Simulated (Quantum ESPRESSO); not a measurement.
**How field gradients follow strain in Cs$_{2}$NaScF$_{6}$ (Fm-3m)**

```yaml
crystal:
  lattice:
    - [0.00000, 4.49645, 4.49645]
    - [4.49645, 0.00000, 4.49645]
    - [4.49645, 4.49645, 0.00000]
  atoms:
    - { symbol: Cs, position: [0.75000, 0.75000, 0.75000] }
    - { symbol: Cs, position: [0.25000, 0.25000, 0.25000] }
    - { symbol: Na, position: [0.50000, 0.50000, 0.50000] }
    - { symbol: Sc, position: [0.00000, 0.00000, 0.00000] }
    - { symbol: F, position: [0.77189, 0.22811, 0.22811] }
    - { symbol: F, position: [0.22811, 0.77189, 0.77189] }
    - { symbol: F, position: [0.22811, 0.77189, 0.22811] }
    - { symbol: F, position: [0.77189, 0.22811, 0.77189] }
    - { symbol: F, position: [0.22811, 0.22811, 0.77189] }
    - { symbol: F, position: [0.77189, 0.77189, 0.22811] }
```
The cell was made here from a computed Materials Project entry: atoms relaxed in the unchanged cell (PBE without dispersion, pw.x of a modified build of Quantum ESPRESSO, symmetry kept). The parent is Cs2NaScF6 in Fm-3m; whether this form has been observed was not checked. Stability against distortions was not tested. The run has no spin polarisation.

The last row's change in full: strained by +2 % along the cube axis and by -1 % across it, atoms relaxed (PBE, pw.x of Quantum ESPRESSO); the other rows go along the same path.

Method: field gradients by the PAW reconstruction of the field gradient on a scalar-relativistic PBE ground state (Quantum ESPRESSO, JTH datasets), 30 Ha, k-mesh 5×5×5 through Γ. Values are those of the named site's first atom. Cores are frozen. Against all-electron runs on small test molecules, this scheme's |Vzz| missed by −11 % on Sc, −6 to +4 % (−29 % in KF) on F. Cs, Na had no test against all-electron runs. Spin–orbit coupling is left out, a limit on Cs. The structure is static (0 K, no zero-point motion).

```csv
axial strain (%),Vzz Cs (a.u.),Vzz Na (a.u.),Vzz Sc (a.u.),Vzz F2 (a.u.)
-2,0.024,-0.059,-0.032,0.322
0,0.000,0.000,0.000,0.331
+2,-0.015,0.055,0.021,0.333
```

As single numbers, gradients under 0.02 a.u. lie near what cutoff and mesh leave (some 0.003 a.u. in our sweeps); these rows share cutoff and mesh counts, so their differences are steadier.
